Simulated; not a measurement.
## Calculated with an electronic-structure code: Ag₃As, settings compared

Run with:

```bash
dft run input.yaml --threads 1 --pin off --max-ram 2560MiB --backend cpu --events-out ev --progress --plain --runs-dir out
```

input.yaml:

```yaml
crystal:
  lattice:
    - [4.573423, 0.0, 0.0]
    - [-2.286712, 3.960705, 0.0]
    - [0.0, 0.0, 8.031432]
  atoms:
    - { symbol: Ag, position: [0.0, 0.0, 0.2] }
    - { symbol: Ag, position: [0.0, 0.0, 0.8] }
    - { symbol: As, position: [0.3333, 0.6667, 0.29] }
    - { symbol: As, position: [0.6667, 0.3333, 0.71] }
    - { symbol: Ag, position: [0.3333, 0.6667, 0.58] }
    - { symbol: Ag, position: [0.6667, 0.3333, 0.42] }
    - { symbol: Ag, position: [0.3333, 0.6667, 0.96] }
    - { symbol: Ag, position: [0.6667, 0.3333, 0.04] }
  symmetry: { tolerance: 0.0003 }
kpoints:
  mp_grid: { grid: [5, 5, 3], shift: [0, 0, 0] }
magnetization:
  spin_polarized: false
scf:
  occupations: { method: fermi_dirac, width: 0.043 }
hamiltonian:
  pseudopotentials: { kind: paw }
  xc: pbe
basis:
  ecutwfc: 420
output:
  forces: true
  stress: true
  eigenvalues: true
```

Origin of the cell: a known structure type with other elements, at an estimated volume, so it need not be a known compound.

Output of this run (shortened):

```
Warning: the atoms were moved onto the symmetric positions of the space group found under crystal.symmetry.tolerance 3.0e-4 (fractional; no operation is sought that the atoms, as they stand i […]
Pseudopotentials: kind: paw
Pseudopotential: Ag, paw, valence charge 19, recommended cutoff 420 eV (normal), Ag.paw
Pseudopotential: As, paw, valence charge 15, recommended cutoff 420 eV (normal), As.paw
Functional definition: PBE
  exchange = pbe_x(kappa = kappa, mu = beta*pi^2/3)
  correlation = pbe_c(beta = beta)
Crystal: 8 atoms, lattice volume = 145.481 Å³
Basis set: ecut = 420 eV, 2877 PW (Γ), exchange–correlation on 64×64×108 points (8 copies of the dense FFT grid, shifted against one another)
Bands: 87, of which v1, the nominal top of the filled ones, is band 72 counted from 1 (71 counted from 0)
Symmetry: 12 space group operations
Space group: P-3m1 (ITA 164), of the structure as read, at distance tolerance 1.6e-3 Å
[… 5 lines left out …]
Initial density: superposition of atomic densities (neutral atoms: chi_scale 0, normalization atom), corrected by the library's trained network
Functional: x = pbe(κ = 0.804, μ = 0.219515), c = pbe(β = 0.066725)
SCF iter   1: F=—  HF=-55253.875127 eV  Δρ=2.23e-3  dr2=8.65e-3  defer=27
SCF iter   2: F=—  HF=-55253.877803 eV  Δρ=1.42e-3  dr2=2.77e-3  defer=61
SCF iter   3: F=—  HF=-55253.877258 eV  Δρ=6.81e-4  dr2=6.87e-4  defer=61
SCF iter   4: F=—  HF=-55253.877090 eV  Δρ=1.80e-4  dr2=7.29e-5  defer=61
SCF iter   5: F=—  HF=-55253.877000 eV  Δρ=6.31e-5  dr2=5.52e-6  defer=61
SCF iter   6: F=—  HF=-55253.876999 eV  Δρ=1.14e-5  dr2=1.64e-7  defer=61
SCF iter   7: F=-55253.876999 eV  HF=-55253.876999 eV  Δρ=3.13e-6  dr2=1.69e-8
SCF 1 converged in 7 iterations: F = -55253.876999 eV  dr2 = 1.69e-8
SCF converged after 7 iterations
Free energy (F): -55253.876999 eV
Harris-Foulkes:  -55253.876999 eV  (|F-HF|=8.79e-9)
Internal energy: -55253.854487 eV  (E = F + TS)
E sigma→0 (E₀):  -55253.865743 eV
Entropy (-TS):   -0.022511 eV (-2.814 meV/atom)
Fermi energy:    15.718480 eV
--- Per-component energies (eV) ---
  E_band       = -1965.999365
  E_kinetic    = 3374.728944
  E_local      = -17458.374581  (includes V_loc(G=0)·N_el)
  E_nonlocal   = -857.947594
  E_hartree    = 8276.686559
  E_xc         = -1268.823913
  E_vxc        = -1569.621160  (∫ρ·V_xc dr)
  E_paw        = -27084.822458  (= ΣΔE_a)
  E_vpaw       = -2008.163095  (= ΣTr[D̂ρ^β])
  E_aug_tail   = 0.001906  (compensation charges beyond the density's cutoff)
  E_ewald      = -20235.303350
  E_smearing   = -0.022511  (= −TS)
  Σ components = -55253.876999   (vs F -55253.876999, Δ=0.00e0)
--- Forces (eV/Å), atoms counted from 1 ---
  atom   1  Ag    -0.000000    -0.000000    -0.194593
  atom   2  Ag     0.000000     0.000000     0.194593
  atom   3  As    -0.000000     0.000000    -2.153398
  atom   4  As     0.000000    -0.000000     2.153398
  atom   5  Ag     0.000000    -0.000000     2.214497
  atom   6  Ag    -0.000000     0.000000    -2.214497
  atom   7  Ag    -0.000000    -0.000000    -0.423955
  atom   8  Ag     0.000000     0.000000     0.423955
  max |Σ_I F_I| component: 4.44e-16 eV/Å
--- Stress (GPa, compression-positive) ---
        4.941633       0.000000       0.000000
        0.000000       4.941633      -0.000000
        0.000000      -0.000000      13.367659
  P = ⅓ Tr σ = 7.7503 GPa (77.503 kbar)
```

The same input was run again with these changes:

1. `scf.occupations.method` fermi_dirac → cold; `scf.occupations.width` 0.043 → 0.025
2. `hamiltonian.dispersion` default → d3bj
3. `hamiltonian.xc` pbe → pbesol; `scf.mixing.algorithm` default → anderson; `scf.mixing.beta` default → 0.3; `scf.mixing.ndim` default → 4
4. `basis.ecutwfc` 420 → "200 eV"

```csv
run,end,SCF iterations,P (GPa),max force component (eV/Å),moment (μB),ΔE(σ→0) (meV/atom)
base,converged,7,7.75,2.214,–,0
1,converged,8,7.62,2.210,–,0.19
2,converged,7,2.87,2.207,–,–
3,converged,8,1.73,2.079,–,–
4,converged,9,11.11,2.977,–,8883.68
```

Energies are compared only where functional, datasets, charge and starting cell are the same.

Not properties of the system: run 4 (too coarse or loose: `basis.ecutwfc` = "200 eV").

Caveats of the base run: the k mesh is coarse if the cell is a metal.

Run 4: the cutoff lies below the datasets' advice.

The base run ran for 5.1 s of wall time on 1 CPU thread(s) of a shared host, from the program's own first density.
